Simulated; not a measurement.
Input:

ZnGa2O4:
Space group Fd-3m, origin choice 1 (No. 227); a = b = c = 8.328 Å, α = β = γ = 90.00°

```json
[
 {"atom": "Zn", "site": "8b", "symmetry": "-43m", "x": "0.5000", "y": "0.5000", "z": "0.5000"},
 {"atom": "Ga", "site": "16c", "symmetry": ".-3m", "x": "0.1250", "y": "0.1250", "z": "0.1250"},
 {"atom": "O", "site": "32e", "symmetry": ".3m", "x": "0.3634", "y": "0.3634", "z": "0.3634"}
]
```
(The calculation used a cell of 14 atoms; values per cell refer to that cell.)

This is the r²SCAN-relaxed structure.

Problem. All from plane-wave PAW r²SCAN, unless another level is named. Predict the formation energy from the elements (no fitted shifts).

Solution. -1.99 eV/atom.

Problem. And the electron effective mass with spin–orbit coupling?

Solution. 0.26 mₑ (isotropic).

Problem. And the valence-band maximum?

Solution. on the K–Γ line, 28 % of the way from K.

The cell was relaxed with r²SCAN under the symmetry of its start; of distortions, only those at the zone centre were tested. The references are the lowest solids computed at this level, not always the standard phases (solids in place of the gases). Spin–orbit coupling is left out wherever it is not named.

Potentials: the later of the program's two PAW sets.

Edges and masses are those of Kohn–Sham bands, whose gap is no quasiparticle gap.
